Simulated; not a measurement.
AlFe$_{3}$Te$_{2}$:
```
AlFe3Te2
1.0
    4.06901     0.00000     0.00000
   -2.03451     3.52387     0.00000
    0.00000     0.00000    36.00000
Fe Al Te
3 1 2
Direct
  0.00000   0.00000   0.53336
  0.00000   0.00000   0.46664
  0.33333   0.66667   0.50000
  0.66667   0.33333   0.50000
  0.33333   0.66667   0.57002
  0.33333   0.66667   0.42998
```
The run is spin-polarised; directions of the spins, atom by atom: ↑ ↑ ↑ 0 0 0.
The layer is periodic in x and y and isolated along z.

Relaxed with PBE. Special points in fractions of this cell's reciprocal vectors: Γ (0.000, 0.000, 0.000); M (0.500, 0.000, 0.000); K (0.333, 0.333, 0.000).

Question: List the band energies nearest the Fermi level at these points for DFT-PBE with PAW potentials.

Answer: In eV from the Fermi level; about four levels below and three above (degenerate sets whole), none deeper than 8.9 eV; points with the same levels are listed once.

```tsv
k	below	above
Γ ↑	-1.74 -1.74 -0.92 -0.92 -0.70	0.49 0.49 0.96 0.96
M ↑	-1.27 -1.09 -0.93 -0.49	0.51 2.61 2.95
K ↑	-1.15 -1.12 -0.59 -0.10	0.93 3.41 3.49
Γ ↓	-0.36 -0.36 -0.25 -0.25	0.95 0.95 0.96
M ↓	-1.15 -0.65 -0.63 -0.32	0.32 0.48 0.53
K ↓	-0.75 -0.51 -0.27 -0.07	0.40 0.55 0.80
```

Space group P-6m2 (Fe3GeTe2-type). The layer was typed in or built on a layer type; whether it exists free-standing was not checked. Symmetry was held in the PBE relaxation; whether a distortion lowers the energy is not shown. The final state is ferromagnetic, chosen from 2 collinear starts compared on coarse meshes (ties went to the first, and starts can fall back to one state), not a proven ground state. No Hubbard U is applied. Spin–orbit coupling is left out wherever it is not named.

Potentials: the later of the program's two PAW sets.
